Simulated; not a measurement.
Input:

TaC (rock salt)

```xyz
4
Lattice="0.0000 4.4623 4.4623 2.2312 0.0000 2.2312 2.2312 2.2312 0.0000" Properties=species:S:1:pos:R:3 pbc="T T T"
C      0.0000     0.0000     0.0000
C      0.0000     2.2312     2.2312
Ta     2.2312     2.2312     2.2312
Ta     2.2312     4.4623     4.4623
```

In this cell atom 1 (C, nearest neighbour Ta at 2.231 Å; its periodic images, 3.2 Å or more away, move with it) is moved by s along Cartesian [111], unit vector (0.577, 0.577, 0.577); all other atoms and the cell stay fixed.

These are r2SCAN (plane waves to 500 eV, PAW, scalar-relativistic) values and carry that method's errors. k mesh 7×14×14 (Γ-centred), Fermi-Dirac smearing 0.05 eV. The energy includes the smearing's −TS. With partly filled bands, energies and forces of such displacements shift with the k mesh and the smearing. Spin-orbit coupling is left out, though Ta is heavy. TaC is run without spin polarisation. TaC was relaxed with its symmetry unable to fall. ΔE is measured from the undisplaced structure.

The scan covers s from -0.220 to 0.220 Å in 11 points.

Is this a single well or a double well?

A single well with its minimum at or next to zero displacement.

Is the energy the same for equal positive and negative displacements?

Even: the same for both signs. With its periodic images moving along, the atom's site symmetry in this cell is -3m.

What is the force constant k = d²E/ds² of this move at s = 0?

14.7 eV/Å².

(For displaced atoms, the force is minus the slope of the energy, and its curvature is a force constant, which sets phonon frequencies.)
